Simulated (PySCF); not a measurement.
A molecule has these computed properties:

```
Property                                                                                               Value
------------------------------------------------------------------------------------------------  ----------
mean static polarisability (PBE/def2-TZVPD, PySCF; gas phase, geometry PBE0-D3(BJ)/def2-TZVP)     81.1 bohr³
dipole moment (ωB97X/def2-TZVPD, PySCF; gas phase, geometry PBE0-D3(BJ)/def2-TZVP)                    0.78 D
dipole moment (PBE/def2-TZVPD, PySCF; gas phase, geometry PBE0-D3(BJ)/def2-TZVP)                      0.70 D
mean static polarisability (ωB97X/def2-TZVPD, PySCF; gas phase, geometry B3LYP-D3(BJ)/def2-TZVP)  87.2 bohr³
dipole moment (ωB97X/def2-TZVPD, PySCF; gas phase, geometry B3LYP-D3(BJ)/def2-TZVP)                   1.00 D
mean static polarisability (ωB97X/def2-TZVPD, PySCF; gas phase, geometry PBE0-D3(BJ)/def2-TZVP)   84.9 bohr³
```

Question: To which candidate do these values belong?
(A) C2H5Cd (SMILES C[CH2][Cd], multiplicity 2)
(B) CdCl (SMILES [Cl][Cd], multiplicity 2)
(C) CF3 (SMILES F[C](F)F, multiplicity 2)
(D) H2Cd (SMILES [CdH2])

Answer: A, C2H5Cd (SMILES C[CH2][Cd], multiplicity 2). The others differ: CF3 (SMILES F[C](F)F, multiplicity 2) has mean static polarisability 19.5 bohr³ (PBE/def2-TZVPD, PySCF; gas phase, geometry r2SCAN-D4/def2-TZVP) and dipole moment 0.18 D (PBE/def2-TZVPD, PySCF; gas phase, geometry r2SCAN-D4/def2-TZVP); CdCl (SMILES [Cl][Cd], multiplicity 2) has dipole moment 3.27 D (PBE/def2-TZVPD, PySCF; gas phase, geometry r2SCAN-D4/def2-TZVPD) and mean static polarisability 56.0 bohr³ (PBE/def2-TZVPD, PySCF; gas phase, geometry r2SCAN-D4/def2-TZVPD); H2Cd (SMILES [CdH2]) has dipole moment 0.00 D (PBE/def2-TZVPD, PySCF; gas phase, geometry PBE0-D3(BJ)/def2-TZVPD) and mean static polarisability 36.4 bohr³ (PBE/def2-TZVPD, PySCF; gas phase, geometry PBE0-D3(BJ)/def2-TZVPD).
